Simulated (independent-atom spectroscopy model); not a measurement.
**ScGa: ion backscattering**

Material: ScGa, density 4.765 g/cm³ (from a cell in the Crystallography Open Database). Calculated for a thin film: kinematic factor at the mean atomic weight, Rutherford cross section in the laboratory frame with L'Ecuyer screening, area = atoms × cross section. Energy loss, isotope splitting and nuclear resonances are left out, resolution is ideal, and atoms about as light as the ion give no peak.

Input settings:

```yaml
task: "rbs"
elements: ["Sc", "Ga"]
counts: [1, 1]
density: 4.765   # g/cm^3
ion: "He"
ion_energy: 2.0   # MeV
scattering_angle: 150   # deg
```

Conditions: 2 MeV ⁴He ions, scattering angle 150°.

```
energy (keV)  assignment  relative intensity  kinematic factor  cross section (b/sr)
        1433          Sc                45.6            0.7166                 0.645
        1614          Ga               100.0            0.8069                  1.42
```
